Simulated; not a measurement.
Input:

Input:
```yaml
crystal:
  lattice:
    - [5.5802594098, 0.0, 0.0]
    - [0.0, 5.5802594098, 0.0]
    - [0.0, 0.0, 5.5802594098]
  atoms:
    - { symbol: Ru, position: [0.0, 0.0, 0.0] }
    - { symbol: Ru, position: [0.5, 0.0, 0.5] }
    - { symbol: Ru, position: [0.5, 0.5, 0.0] }
    - { symbol: Ru, position: [0.0, 0.5, 0.5] }
    - { symbol: S, position: [0.3862491474, 0.3862491474, 0.3862491474] }
    - { symbol: S, position: [0.1137508526, 0.6137508526, 0.8862491474] }
    - { symbol: S, position: [0.8862491474, 0.1137508526, 0.6137508526] }
    - { symbol: S, position: [0.6137508526, 0.8862491474, 0.1137508526] }
    - { symbol: S, position: [0.6137508526, 0.6137508526, 0.6137508526] }
    - { symbol: S, position: [0.8862491474, 0.3862491474, 0.1137508526] }
    - { symbol: S, position: [0.1137508526, 0.8862491474, 0.3862491474] }
    - { symbol: S, position: [0.3862491474, 0.1137508526, 0.8862491474] }
kpoints:
  mp_grid: { grid: [5, 5, 5] }
basis: { xc_grid: 2 }
hamiltonian:
  xc: pbesol
  pseudopotentials: { kind: paw }
scf:
  occupations: { method: gaussian, width: 0.01 }
relax:
  f_tol: 0.002
  max_steps: 60
  cell: { stress_tol: 0.015 }
output: { eigenvalues: true }
```

Output (shortened):

```
Pseudopotential: Ru, paw, valence charge 16
Pseudopotential: S, paw, valence charge 6
Functional definition: PBEsol
Crystal: 12 atoms, lattice volume = 173.765 Å³
Basis set: ecut = 420 eV, 3407 PW (Γ), exchange–correlation on 80×80×80 points (8 copies of the dense FFT grid, shifted against one another)
Bands: 68, of which v1, the nominal top of the filled ones, is band 56 counted from 1 (55 counted from 0)
Symmetry: 24 space group operations
Space group: Pa-3 (ITA 205), of the structure as read, at distance tolerance 5.6e-5 Å
k-points: 11 of 125
SCF 1 converged in 6 iterations: F = -30353.637074 eV  dr2 = 2.92e-8
relax step   1: F+E_penalty+E_count = -30353.63707405 eV  Δ(F+E_penalty+E_count) = +0.000e0 eV  max|allowed force component| = 4.404e-3 eV/Å  Δτ_max = 0.0000 Å  P = +0.016 GPa  Ω = 173.765 Å³  (6 SCF iters, dr2 threshold 1.00e-7 eV, accepted)
Crystal: 12 atoms, lattice volume = 173.788 Å³
SCF 2 converged in 6 iterations: F = -30353.637080 eV  dr2 = 9.18e-13
relax step   2: F+E_penalty+E_count = -30353.63708032 eV  Δ(F+E_penalty+E_count) = -6.276e-6 eV  max|allowed force component| = 2.404e-3 eV/Å  Δτ_max = 0.0002 Å  P = -0.011 GPa  Ω = 173.788 Å³  energy of the carried Pulay correction = -4.045e-6 eV  (6 SCF …
Crystal: 12 atoms, lattice volume = 173.774 Å³
SCF 3 converged in 6 iterations: F = -30353.637087 eV  dr2 = 2.96e-13
relax step   3: F+E_penalty+E_count = -30353.63708739 eV  Δ(F+E_penalty+E_count) = -7.061e-6 eV  max|allowed force component| = 1.558e-4 eV/Å  Δτ_max = 0.0003 Å  P = +0.003 GPa  Ω = 173.774 Å³  energy of the carried Pulay correction = -1.635e-6 eV  (6 SCF …
Crystal: 12 atoms, lattice volume = 173.774 Å³
SCF 4 converged in 11 iterations: F = -30353.637087 eV  dr2 = 1.69e-16
relax step   4: F+E_penalty+E_count = -30353.63708739 eV  Δ(F+E_penalty+E_count) = +3.638e-12 eV  max|allowed force component| = 1.558e-4 eV/Å  Δτ_max = 0.0000 Å  P = +0.003 GPa  Ω = 173.774 Å³  stress off target by 3.33e-3 GPa  SCF on the basis re-selected …
SCF converged after 11 iterations
Stability not checked: this state was not tested for a lower state beside it, because too few of the mixer's solves of this state at the end of the SCF gave a …
Free energy (F): -30353.637087 eV
Harris-Foulkes:  -30353.637087 eV  (|F-HF|=1.09e-11)
Internal energy: -30353.637087 eV  (E = F + TS)
E sigma→0 (E₀):  -30353.637087 eV
Fermi energy:    13.850656 eV
--- Per-component energies (eV) ---
  E_band       = -472.499161
  E_kinetic    = 2936.584057
  E_local      = -8064.285572  (includes V_loc(G=0)·N_el)
  E_nonlocal   = 1610.417767
  E_hartree    = 2822.538363
  E_xc         = -1536.484703
  E_vxc        = -1667.136985  (∫ρ·V_xc dr)
  E_paw        = -18273.803799  (= ΣΔE_a)
  E_vpaw       = -933.154357  (= ΣTr[D̂ρ^β])
  E_aug_tail   = -0.000797  (compensation charges beyond the density's cutoff)
  E_ewald      = -9850.111182
  E_core_change = 1.508778  (= ΣΔE_core)
  E_smearing   =  0.000000  (= −TS)
  E_closure    = 0.000000  (closes the sum)
  Σ components = -30353.637087   (vs F -30353.637087, Δ=0.00e0)
--- Forces (eV/Å), atoms counted from 1 ---
  atom   1  Ru     0.00000000     0.00000000     0.00000000
  atom   2  Ru     0.00000000     0.00000000     0.00000000
  atom   3  Ru     0.00000000     0.00000000     0.00000000
  atom   4  Ru     0.00000000     0.00000000     0.00000000
  atom   5  S     -0.00015575    -0.00015575    -0.00015575
  atom   6  S      0.00015575     0.00015575    -0.00015575
  atom   7  S     -0.00015575     0.00015575     0.00015575
  atom   8  S      0.00015575    -0.00015575     0.00015575
  atom   9  S      0.00015575     0.00015575     0.00015575
  atom  10  S     -0.00015575    -0.00015575     0.00015575
  atom  11  S      0.00015575    -0.00015575    -0.00015575
  atom  12  S     -0.00015575     0.00015575    -0.00015575
  max |Σ_I F_I| component: 1.85e-17 eV/Å
--- Stress (GPa, compression-positive) ---
        0.003333       0.000000       0.000000
        0.000000       0.003333       0.000000
        0.000000       0.000000       0.003333
  P = ⅓ Tr σ = 0.0033 GPa (0.033 kbar)
--- Band table (eV; the first three rows and the last of 11) ---
  k-point 0: bands = ["-58.1581", "-58.1569", "-58.1569", "-58.1569", "-28.3325", "-28.3325", "-28.3325", "-28.3217", "-28.3217", "-28.3181", "-28.3181", "-28.3181", "-28.0963", "-28.0927", "-28.0927", "-28.0927", "-2.6390", "-1.0501", "-1.0501", "-1.0501", …
  k-point 1: bands = ["-58.1580", "-58.1570", "-58.1569", "-58.1569", "-28.3315", "-28.3315", "-28.3315", "-28.3227", "-28.3214", "-28.3191", "-28.3191", "-28.3185", "-28.0960", "-28.0931", "-28.0928", "-28.0928", "-2.4978", "-1.1979", "-0.9945", "-0.9906", …
  k-point 2: bands = ["-58.1577", "-58.1573", "-58.1569", "-58.1569", "-28.3293", "-28.3293", "-28.3288", "-28.3255", "-28.3213", "-28.3212", "-28.3205", "-28.3194", "-28.0952", "-28.0940", "-28.0929", "-28.0929", "-2.1123", "-1.6084", "-0.8944", "-0.8899", …
  k-point 10: bands = ["-58.1573", "-58.1572", "-58.1572", "-58.1572", "-28.3320", "-28.3312", "-28.3312", "-28.3306", "-28.3185", "-28.3185", "-28.3175", "-28.3175", "-28.0939", "-28.0936", "-28.0935", "-28.0935", "-1.2649", "-1.0301", "-1.0219", "-1.0219", …
--- Relaxed structure (3 steps of the walk, 3 accepted, 1 SCFs on fresh bases) ---
  F+E_penalty+E_count = -30353.63708739 eV   max|allowed force component| = 1.558e-4 eV/Å   (the final SCF, on the basis selected at the relaxed cell)
  cell:  # Å, volume = 173.7743 Å³
    - [5.580355283576791, 0.0, 0.0]
    - [0.0, 5.580355283576791, 0.0]
    - [0.0, 0.0, 5.580355283576791]
  atoms:
    - { symbol: Ru, position: [0.0, 0.0, 0.0] }
    - { symbol: Ru, position: [0.5, 0.0, 0.5] }
    - { symbol: Ru, position: [0.5, 0.5, 0.0] }
    - { symbol: Ru, position: [0.0, 0.5, 0.5] }
    - { symbol: S, position: [0.3862999085306384, 0.3862999085306384, 0.3862999085306384] }
    - { symbol: S, position: [0.11370009146936169, 0.6137000914693618, 0.8862999085306383] }
    - { symbol: S, position: [0.8862999085306383, 0.11370009146936169, 0.6137000914693618] }
    - { symbol: S, position: [0.6137000914693618, 0.8862999085306383, 0.11370009146936169] }
    - { symbol: S, position: [0.6137000914693618, 0.6137000914693618, 0.6137000914693618] }
    - { symbol: S, position: [0.8862999085306383, 0.3862999085306384, 0.11370009146936169] }
    - { symbol: S, position: [0.11370009146936169, 0.8862999085306383, 0.3862999085306384] }
    - { symbol: S, position: [0.3862999085306384, 0.11370009146936169, 0.8862999085306383] }
```

Cost: about 40 core-seconds (a rough figure) on shared cores.

The PBEsol relaxation kept the symmetry of its start. The run is not spin-polarised. Spin–orbit coupling is left out wherever it is not named.

Potentials: the later of the program's two PAW sets.

The program is a plane-wave DFT code.
